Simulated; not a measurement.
An input:

Input:
```yaml
crystal:
  lattice:
    - [5.3163105885, 0.0, 0.0]
    - [0.0, 3.0916124724, 0.0]
    - [-0.0170795247, 0.0, 5.9941154912]
  atoms:
    - { symbol: Cr, position: [0.0081539296, 0.0, 0.1952519178] }
    - { symbol: Cr, position: [0.4942472808, 0.5, 0.7102876674] }
    - { symbol: Cr, position: [0.9951274892, 0.5, 0.7970761075] }
    - { symbol: Ni, position: [0.5058651307, 0.0, 0.3027351305] }
    - { symbol: P, position: [0.6978430513, 0.0, 0.9335621422] }
    - { symbol: P, position: [0.1866703991, 0.0, 0.5596957766] }
    - { symbol: P, position: [0.304759381, 0.5, 0.0705871731] }
    - { symbol: P, position: [0.8073233383, 0.5, 0.4308140849] }
kpoints:
  mp_grid: { grid: [8, 13, 7] }
  band_path:
    path:
      - [[0.0, 0.0, 0.0], [0.0, 0.5, 0.0], [0.0, 0.5, 0.5], [0.0, 0.0, 0.5], [0.0, 0.0, 0.0], [-0.5, 0.0, 0.5], [-0.5, 0.5, 0.5], [0.0, 0.5, 0.0], [-0.5, 0.5, 0.0], [-0.5, 0.0, 0.0], [0.0, 0.0, 0.0]]  # Γ-Z-D-B-Γ-A-E-Z-C_2-Y_2-Γ
    npoints: 11
hamiltonian:
  xc: r2scan
  pseudopotentials: { kind: paw }
magnetization: { spin_polarized: true }
scf:
  n_extra_bands: 19
  convergence: { dr2_threshold: 0.0000000001 }
  occupations: { method: gaussian, width: 0.05 }
checkpoint: { write: metal.run }
output:
  forces: true
  stress: true
  eigenvalues: true
  cutoff_correction: 700 eV
  dos:
    e_range: [-15.0, 12.0]
    de: 0.05
    nscf_kmesh: { grid: [12, 20, 11] }
    projected: { site_lists: { cell: [Cr, Ni, P] } }
```

Problem. How many symmetry operations and irreducible k-points will the run report?

Solution. 2 operations, 203 of 728 k-points.

Problem. With a cutoff of 500 eV, how many plane waves at Γ?

Solution. 2513.

It took about 60 core-minutes (a rough figure) on shared server cores.

Space group Pm. The first step of the workflow began from a Materials Project structure, measured or hypothetical; the Crystallography Open Database copy checked does not list it. With Cr and Ni taken as one species the cell has the higher symmetry Pnma, so it may be an ordered model of a mixed-site phase. Its standing as an ambient phase is unchecked. The cell was relaxed with r²SCAN under the symmetry of its start, as lowered by the spin order; its stability against distortions is not shown here. The run started spin-polarised, with site moments not listed above, and ended ferrimagnetic, a state chosen from 2 collinear starts compared on coarse meshes (ties went to the first, and starts can fall back to one state), not a proven ground state. Other orbital occupations within this spin state were not tried. Point labels and valley counts follow the cell and symmetry of the run, Pm.

Potentials: the later of the program's two PAW sets.

The program is a plane-wave DFT code.
